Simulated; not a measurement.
hypothetical Ga₂O₃ (space group Cc)

```
Ga2O3
1.0
    4.77445    -2.93898     0.00000
    4.77445     2.93898     0.00000
   -2.21849     0.00000     4.75546
Ga O
4 6
Direct
  0.94842   0.20089   0.47606
  0.20089   0.94842   0.97606
  0.63128   0.83637   0.57423
  0.83637   0.63128   0.07423
  0.03709   0.28286   0.87092
  0.28286   0.03709   0.37092
  0.93187   0.81459   0.89343
  0.81459   0.93187   0.39343
  0.49189   0.74171   0.81039
  0.74171   0.49189   0.31039
```

This relaxed cell (volume V₀) is scaled evenly in all directions, its shape held. The atoms relax within the cell's symmetry.

Method: PBEsol (plane waves to 420 eV, PAW, scalar-relativistic). k mesh 7×7×7 (Γ-centred), Fermi-Dirac smearing 0.05 eV. E stands for the smeared free energy. Compression counts positive. With the shape held, the modulus is that of even scaling; a crystal free to change shape is softer. Ga2O3 was placed on the given prototype; in this space group it isn't among the measured cells at hand, so it is a hypothetical phase, unless it forms under other conditions; the measured ambient cells at hand have space group No. 12 or 33 or 167. Ga2O3 was relaxed with its symmetry unable to fall. The zero of ΔE is the relaxed starting cell.

```csv
V (Å³/atom),ΔE (meV/atom)
12.545,14.9
12.705,withheld
12.865,5.4
13.025,2.4
13.186,0.6
13.346,0.0
13.506,0.6
13.666,2.4
13.826,5.3
13.986,9.3
14.147,14.4
```

Problem. Fit a third-order Birch-Murnaghan form (E₀, V₀, B₀, B₀′ free) to the given rows and predict ΔE at V = 12.705.

Solution. Least squares on the 10 given rows: ΔE = E₀ + (9V₀B₀/16)·y²·[2 + (B₀′ − 4)y], y = (V₀/V)^(2/3) − 1, with V₀ = 13.345 Å³/atom, B₀ = 97.96 GPa (160.2 GPa = 1 eV/Å³; the term in eV is multiplied by 1000), B₀′ = 0.04, E₀ = 0.03 meV/atom; root-mean-square residual 0.03 meV/atom. At 12.705 the fit gives 9.5 meV/atom; the calculation gives 9.6 meV/atom, so the interpolation is off by -0.1 (-1.0 %). For the pressure the fit gives 4.79 GPa against the computed 4.76 GPa.

(A scan under strain: stresses follow from slopes of the energy per volume, elastic moduli from its curvatures.)
